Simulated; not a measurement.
Input:

Zr:
```cif
data_Zr3
_chemical_formula_sum 'Zr3'
_space_group_name_H-M_alt 'P 1'
_space_group_IT_number 1
_cell_length_a 5.04224
_cell_length_b 5.04224
_cell_length_c 3.14867
_cell_angle_alpha 90.000
_cell_angle_beta 90.000
_cell_angle_gamma 120.000
loop_
_space_group_symop_operation_xyz
  'x, y, z'
loop_
_atom_site_label
_atom_site_type_symbol
_atom_site_fract_x
_atom_site_fract_y
_atom_site_fract_z
_atom_site_occupancy
Zr1 Zr 0.00000 0.00000 0.00000 1
Zr2 Zr 0.33333 0.66667 0.50000 1
Zr3 Zr 0.66667 0.33333 0.50000 1
```

This is the PBE-relaxed structure.

Q: All from plane-wave PAW PBE, unless another level is named. Predict the density of states at the Fermi level.

A: 0.90 states/eV per atom (mean over ±0.08 eV).

Q: Predict the gap with spin–orbit coupling.

A: none (metallic).

Space group P6/mmm. This is a known high-pressure phase of the composition, computed here at zero pressure and temperature. The cell was relaxed with PBE under the symmetry of its start; whether a distortion lowers the energy is not shown. The run is not spin-polarised. Scalar-relativistic: spin–orbit coupling is off unless named, which matters more the heavier the elements.

Potentials: the later of the program's two PAW sets.
